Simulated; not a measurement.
NaHO in space group P2_1/m (No. 11; Na on 2e, H on 2e, O on 2e), plane-wave PAW PBE, all energies at zero smearing, with the estimated change up to a 700 eV cutoff added, with one set of potentials and settings (totals compare only within such a set). Cell of 6 atoms (2 Na, 2 H, 2 O): -4142.443 eV.

```json
[
 {"element": "Na", "reference phase": "P6_3/mmc, 2 atoms in the cell", "E (eV/atom)": "-1486.4171"},
 {"element": "H", "reference phase": "Cmce, 4 atoms in the cell", "E (eV/atom)": "-15.8838"},
 {"element": "O", "reference phase": "C2/m, 4 atoms in the cell, spin-polarised", "E (eV/atom)": "-565.0000"}
]
```

Formation energy per atom, worked out: (-4142.443 − 2×(-1486.4171) − 2×(-15.8838) − 2×(-565.0000))/6 = -1.307 eV/atom (-126 kJ per mol of atoms), at 0 K, without zero-point energy or fitted corrections.

The workflow started from a Materials Project entry (that database holds measured and hypothetical structures alike); the Crystallography Open Database files this formula in space group No. 11, but the cells were not matched. Whether it is the stable phase at ambient conditions was not checked. The cell was relaxed with PBE under the symmetry of its start; whether a distortion lowers the energy is not shown. The references are the lowest solids computed at this level, not always the standard phases (solids in place of the gases).

Potentials: the later of the program's two PAW sets.
